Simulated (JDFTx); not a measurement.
System: AlAu2(101) (I4/mmm bulk; lattice of mp-1018179, not re-optimised at this level), 1x1 cell of 9 atoms in 9 planes (Au outermost, slab composition Al3Au6), area 15.73 Å² a face, 8.4 Å between the outermost planes in a cell 24.4 Å high; k mesh 8×8×1, Fermi width 0.01 Ha, no spin polarisation. Whether this polymorph is the ambient one wasn't checked.

Level of theory: PBE, GBRV ultrasoft potentials, plane waves to 20/100 Ha; code: JDFTx (a modified build). Vacuum. The outer atoms relax from bulk positions, keeping the cell's symmetry; the lattice is not PBE's own optimum in this code, and that strain can shift the moves by a few hundredths of an ångström. Input:

```
lattice \
  6.3174111264 -3.1587055632 0.0000000000 \
  0.0000000000 8.8929281213 0.0000000000 \
  0.0000000000 0.0000000000 46.1093174409
coords-type Lattice
ion Al 0.5046481880 0.0092963770 -0.1280754530 0
ion Al 0.6308102350 0.2616204710 0.0000000000 0
ion Al 0.7569722820 0.5139445650 0.1280754530 0
ion Au 0.8050125080 0.6100250160 -0.1720988280 1
ion Au 0.2042838690 0.4085677370 -0.0840520770 0
ion Au 0.9311745550 0.8623491100 -0.0440233750 0
ion Au 0.3304459160 0.6608918320 0.0440233750 0
ion Au 0.0573366020 0.1146732040 0.0840520770 0
ion Au 0.4566079630 0.9132159260 0.1720988280 1
ion-species pseudo/al_pbe_v1.upf
ion-species pseudo/au_pbe_v1.upf
elec-cutoff 20 100
elec-ex-corr gga-PBE
coulomb-interaction Slab 001
coulomb-truncation-embed 0 0 0
kpoint-folding 8 8 1
elec-smearing Fermi 0.01
lcao-params 10
elec-n-bands 52
electronic-scf nIterations 100 energyDiffThreshold 1e-07
ionic-minimize nIterations 10 energyDiffThreshold 1e-5 knormThreshold 4e-4
dump-name vac.$VAR
dump End State Ecomponents EigStats BandEigs Forces ElecDensity IonicPositions Fillings Kpoints Dtot
```

Task: How far do the free atoms of the upper face move along the normal, and how much energy is released?

Result: Au (atom 9) -0.06 Å (positive: outward). The free energy falls by 0.111 eV per cell, 56 mJ/m².
